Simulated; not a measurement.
Li in space group Pmma (No. 51; Li on 2c, Li on 4k) at seven volumes, PBEsol (plane waves, PAW), shape and atoms relaxed at each. One row is withheld.

| V (Å³/atom) | P (GPa) |
|---|---|
| 18.511 | 1.41 |
| 19.121 | 0.87 |
| 19.731 | 0.41 |
| 20.342 | 0.00 |
| 20.952 | -0.37 |
| 21.562 | ? |
| 22.172 | -0.95 |

Q: Fit the shown pressures and predict the withheld one.

A: P = (3/2)B₀(x^(7/2) − x^(5/2))[1 + (3/4)(B′ − 4)(x − 1)] with x = (V₀/V)^(2/3). Least squares on the six rows gives V₀ = 20.335 Å³/atom, B₀ = 12.8 GPa, B′ = 3.43. At V = 21.562, x = 0.9617 and P = -0.68 GPa. The run itself gave -0.67 GPa.

The workflow started from a Materials Project entry (that database holds measured and hypothetical structures alike); the Crystallography Open Database copy checked does not list it. It is not the phase usual at ambient conditions (space group No. 229). The cell was relaxed with PBEsol under the symmetry of its start; whether a distortion lowers the energy is not shown.

Potentials: the later of the program's two PAW sets.
